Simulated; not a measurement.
Input file of a DFT run on RaNi2Si2 with the program:

```yaml
crystal:
  lattice:
    - [-2.3463052177, 2.3463052177, 6.1445319812]
    - [2.3463052177, -2.3463052177, 6.1445319812]
    - [2.3463052177, 2.3463052177, -6.1445319812]
  atoms:
    - { symbol: Ra, position: [0.0, 0.0, 0.0] }
    - { symbol: Ni, position: [0.75, 0.25, 0.5], spin: 0.8 }
    - { symbol: Ni, position: [0.25, 0.75, 0.5], spin: 0.8 }
    - { symbol: Si, position: [0.374, 0.374, 0.0] }
    - { symbol: Si, position: [0.626, 0.626, 0.0] }
basis:
  ecutwfc: 600
  ecutrho_ratio: 5
kpoints:
  mp_grid: { grid: [6, 6, 6] }
hamiltonian:
  xc: pbe
scf:
  occupations: { method: gaussian, width: 0.05 }
output:
  forces: true
  stress: true
  eigenvalues: true
  populations: true
magnetization:
  spin_polarized: true
```

Launched as:
```sh
dft run input.yaml --threads 8 --pin off --max-ram 12288MiB --backend cpu --events-out ev --progress --plain --runs-dir out
```

The cell came from substitution into a structure type; whether the compound takes it is for experiment to say.

Question: Before reading the output: what should come out?

Answer: Pressure -13.3 GPa, gap on the mesh zero (metallic), site spin moments Ni 0.23 μB, largest force component 1.971 eV/Å (PBE, scalar-relativistic).

What the program printed, in part:

```
Pseudopotentials: kind: paw
Pseudopotential: Ra, paw, valence charge 20, recommended cutoff 540 eV (normal), Ra.paw
Pseudopotential: Ni, paw, valence charge 18, recommended cutoff 420 eV (normal), Ni.paw
Pseudopotential: Si, paw, valence charge 4, recommended cutoff 420 eV (normal), Si.paw
Crystal: 5 atoms, lattice volume = 135.306 Å³
Basis set: ecut = 600 eV, 4505 PW (Γ), FFT grids on a1+a3, a2+a3, a3, exchange–correlation on 90×90×128 points (8 copies of the dense FFT grid, shifted against one another)
Bands: 40, of which v1, the nominal top of the filled ones, is band 32 counted from 1 (31 counted from 0)
Symmetry: 16 space group operations
Space group: I4/mmm (ITA 139), of the structure as read, at distance tolerance 5.1e-5 Å
Magnetic group: BNS 139.531 (UNI 1191), of the structure as read, at distance tolerance 5.1e-5 Å
k-points: 30 of 216
Initial density: superposition of atomic densities (chi_scale 0.1, normalization cell, long waves kept (reshape's long-wave potential 0.02 eV rms))
Starting moments: Σ|m| = 1.6 μB on 2 of 5 sites
Initial wavefunctions: pseudopotential atomic-orbital guess
Functional: x = pbe(κ = 0.804, μ = 0.21951), c = pbe(β = 0.06672)
```

```
SCF iter   1: F=—  HF=-28310.202161 eV  |F-HF|=—  |Δ(HF+E_count)|=         —  Δρ=9.51e-2 (↑2.71e-2 ↓9.51e-2)  dr2=2.23e1  dr2_m=1.56e0  M=2.645 μB ∫|m|=2.902 μB  β_m=0.30  ethr=3.10e-3  ⟨swp⟩=9.0  Hψ=11770  notcnv=0  defer=5
Mixer restart at iter 1: flushing history
SCF iter   2: F=—  HF=-28305.753824 eV  |F-HF|=—  |Δ(HF+E_count)|=    4.45e0  Δρ=2.29e-2 (↑2.29e-2 ↓1.99e-2)  dr2=2.23e0  dr2_m=3.77e-2  M=1.890 μB ∫|m|=2.061 μB  β_m=0.28  ethr=3.10e-3  ⟨swp⟩=3.6  Hψ=5695  notcnv=0  defer=148
SCF iter   3: F=—  HF=-28306.263495 eV  |F-HF|=—  |Δ(HF+E_count)|=   5.10e-1  Δρ=1.18e-2 (↑1.04e-2 ↓1.18e-2)  dr2=1.29e0  dr2_m=2.30e-2  M=1.852 μB ∫|m|=2.033 μB  β_m=0.51  ethr=3.10e-3  ⟨swp⟩=2.2  Hψ=3951  notcnv=0  defer=144
SCF iter   4: F=—  HF=-28307.198068 eV  |F-HF|=—  |Δ(HF+E_count)|=   9.35e-1  Δρ=3.27e-2 (↑4.49e-3 ↓3.27e-2)  dr2=1.24e0  dr2_m=3.15e-1  M=1.281 μB ∫|m|=1.413 μB  β_m=0.31  ethr=2.01e-3  ⟨swp⟩=3.0  Hψ=3707  notcnv=0  defer=145
SCF iter   5: F=—  HF=-28307.403751 eV  |F-HF|=—  |Δ(HF+E_count)|=   2.06e-1  Δρ=6.69e-3 (↑5.63e-3 ↓6.69e-3)  dr2=1.90e-1  dr2_m=3.21e-2  M=1.411 μB ∫|m|=1.529 μB  β_m=0.55  ethr=1.93e-3  ⟨swp⟩=2.6  Hψ=3558  notcnv=0  defer=142
SCF iter   6: F=—  HF=-28307.617865 eV  |F-HF|=—  |Δ(HF+E_count)|=   2.14e-1  Δρ=5.75e-3 (↑5.75e-3 ↓3.82e-3)  dr2=1.28e-2  dr2_m=2.30e-2  M=0.973 μB ∫|m|=1.039 μB  β_m=0.78  ethr=2.98e-4  ⟨swp⟩=3.1  Hψ=4466  notcnv=0  defer=140
SCF iter   7: F=—  HF=-28307.619040 eV  |F-HF|=—  |Δ(HF+E_count)|=   1.18e-3  Δρ=2.35e-3 (↑2.35e-3 ↓2.13e-3)  dr2=2.05e-3  dr2_m=5.32e-3  M=0.891 μB ∫|m|=0.947 μB  β_m=0.89  ethr=2.00e-5  ⟨swp⟩=2.0  Hψ=3646  notcnv=0  defer=140
SCF iter   8: F=—  HF=-28307.621263 eV  |F-HF|=—  |Δ(HF+E_count)|=   2.22e-3  Δρ=3.20e-3 (↑1.98e-3 ↓3.20e-3)  dr2=1.61e-3  dr2_m=8.08e-3  M=0.781 μB ∫|m|=0.832 μB  β_m=0.38  ethr=3.21e-6  ⟨swp⟩=2.0  Hψ=3551  notcnv=0  defer=140
SCF iter   9: F=-28307.594293 eV  HF=-28307.621727 eV  |F-HF|=2.74e-2  |Δ(HF+E_count)|=   4.64e-4  Δρ=2.89e-3 (↑2.89e-3 ↓2.89e-3)  dr2=3.37e-2  dr2_m=1.70e-4  M=0.620 μB ∫|m|=0.656 μB  β_m=0.94  ethr=2.52e-6  ⟨swp⟩=3.0  Hψ=5237  notcnv=0  defer=140
...
SCF iter  16: F=-28307.622950 eV  HF=-28307.622950 eV  |F-HF|=9.47e-8  |Δ(HF+E_count)|=   3.36e-8  Δρ=6.72e-6 (↑2.06e-6 ↓6.72e-6)  dr2=9.52e-8  dr2_m=8.19e-9  M=0.560 μB ∫|m|=0.591 μB  β_m=0.95  ethr=3.58e-10  ⟨swp⟩=1.0  Hψ=2400  notcnv=0  defer=138
SCF iter  17: F=-28307.622950 eV  HF=-28307.622950 eV  |F-HF|=8.91e-10  |Δ(HF+E_count)|=   9.28e-9  Δρ=7.77e-7 (↑3.38e-7 ↓7.77e-7)  dr2=1.28e-9  dr2_m=1.51e-10  M=0.560 μB ∫|m|=0.591 μB  β_m=0.97  ethr=1.49e-10  ⟨swp⟩=2.0  Hψ=2881  notcnv=0  defer=138
SCF iter  18: F=-28307.622950 eV  HF=-28307.622950 eV  |F-HF|=1.68e-8  |Δ(HF+E_count)|=   2.51e-9  Δρ=2.59e-6 (↑1.13e-6 ↓2.59e-6)  dr2=1.88e-8  dr2_m=7.11e-10  M=0.560 μB ∫|m|=0.591 μB  β_m=0.97  ethr=1.99e-12  ⟨swp⟩=10.0  Hψ=10355  notcnv=0
SCF iter  19: F=-28307.622950 eV  HF=-28307.622950 eV  |F-HF|=5.35e-10  |Δ(HF+E_count)|=   1.00e-9  Δρ=4.60e-7 (↑1.98e-7 ↓4.60e-7)  dr2=6.11e-10  dr2_m=2.37e-11  M=0.560 μB ∫|m|=0.591 μB  ethr=1.99e-12  ⟨swp⟩=2.6  Hψ=5516  notcnv=0
```

```
SCF 1 converged in 19 iterations: F = -28307.622950 eV  dr2 = 6.11e-10
at 1 of the mixer's solves, the last at iteration 8, it left a direction of its history that read negative out of its fit and stepped the other way along it
SCF converged after 19 iterations
Magnetization: 0.5595 μB (32.2798 up, 31.7202 down)
Absolute magnetization: 0.5912 μB (∫|ρ↑−ρ↓|, with the PAW one-centre terms)
Per-site moments (μB) at R_I (Å): [(0.01188, 1.51044), (0.23326, 1.15406), (0.23326, 1.15406), (0.01581, 1.15406), (0.01581, 1.15406)]
Free energy (F): -28307.622950 eV
E sigma→0 (E₀):  -28307.619090 eV
Entropy (-TS):   -0.007720 eV (-1.544 meV/atom)
Fermi energy:    7.746095 eV
--- Forces (eV/Å), atoms counted from 1 ---
  atom   1  Ra     0.00000000     0.00000000     0.00000000
  atom   2  Ni     0.00000000     0.00000000     0.00000000
  atom   3  Ni     0.00000000     0.00000000     0.00000000
  atom   4  Si     0.00000000     0.00000000    -1.97135822
  atom   5  Si     0.00000000     0.00000000     1.97135822
--- Stress (GPa, compression-positive) ---
      -12.723663       0.000000       0.000000
        0.000000     -12.723663       0.000000
        0.000000       0.000000     -14.427577
  P = ⅓ Tr σ = -13.2916 GPa (-132.916 kbar)
--- Band table (eV; the first three rows and the last of 60) ---
  k-point 0 ↑: bands = ["-94.8179", "-94.8176", "-55.8401", "-55.8374", "-55.8260", "-55.8260", "-55.8259", "-55.2345", "-55.2345", "-55.2316", "-55.2316", "-55.2043", "-55.2039", "-21.8047", "-3.5997", "-3.5225", "-3.5225", "-0.3855", "1.8533", "4.2592", "6.0317", "6.0317", "6.2508", "6.3650", "6.5295", "6.5295", "6.7339", "6.7751", "6.9994", "7.1394", "7.4184", "7.4184", "8.7490", "8.9105", "8.9105", "9.8307", "10.4326", "11.1247", "12.1960", "12.4739"]
  k-point 1 ↑: bands = ["-94.8179", "-94.8177", "-55.8401", "-55.8374", "-55.8260", "-55.8260", "-55.8259", "-55.2346", "-55.2337", "-55.2324", "-55.2316", "-55.2043", "-55.2039", "-21.8010", "-3.6539", "-3.5931", "-3.5672", "0.0015", "1.7584", "4.5023", "5.6333", "5.8714", "6.1015", "6.3366", "6.3626", "6.6858", "6.7437", "6.7486", "6.8707", "6.9182", "7.3845", "7.4319", "7.9932", "8.0343", "10.3662", "10.8211", "11.1152", "11.2637", "11.7986", "12.4066"]
  k-point 2 ↑: bands = ["-94.8178", "-94.8177", "-55.8400", "-55.8374", "-55.8260", "-55.8260", "-55.8259", "-55.2347", "-55.2340", "-55.2322", "-55.2315", "-55.2041", "-55.2040", "-21.7937", "-3.7879", "-3.7298", "-3.5125", "0.4905", "1.6956", "4.4516", "4.9248", "5.8338", "6.2898", "6.4023", "6.4526", "6.6150", "6.6317", "6.8107", "6.8344", "6.8411", "7.1097", "7.3561", "7.6311", "7.7980", "9.6423", "10.3859", "11.1346", "12.1345", "12.5397", "12.7006"]
  k-point 29 ↓: bands = ["-94.5507", "-94.5504", "-55.8383", "-55.8355", "-55.8250", "-55.8248", "-55.8248", "-54.9802", "-54.9797", "-54.9549", "-54.9549", "-54.9520", "-54.9520", "-21.7994", "-3.6619", "-3.5130", "-3.5130", "0.3459", "0.7765", "5.5007", "6.1390", "6.1390", "6.3076", "6.5595", "6.5764", "6.5764", "6.7296", "7.1708", "7.4909", "7.6462", "7.6462", "8.0263", "8.2233", "8.7233", "9.6439", "9.6439", "9.9711", "11.7332", "12.1420", "12.1420"]
--- Löwdin populations: 5 sites ---
  site symbol       q [e]    m [muB]
     0     Ra     18.4521     0.0035
     1     Ni     17.5946     0.2261
     2     Ni     17.5946     0.2261
     3     Si      4.8589     0.0512
     4     Si      4.8589     0.0512
```

Cost: 11 s on 8 threads of Arm Neoverse V2 (shared host), peak memory 1.3 GiB.

Scalar-relativistic only: spin–orbit splittings of the heavy atoms' levels are missing. So small a moment in a metal hangs on mesh and smearing, and semilocal functionals can overstate it, so the real crystal may have none. Site moments are of spin, integrated over atomic spheres. The k-mesh is coarse, so small energy differences aren't converged.
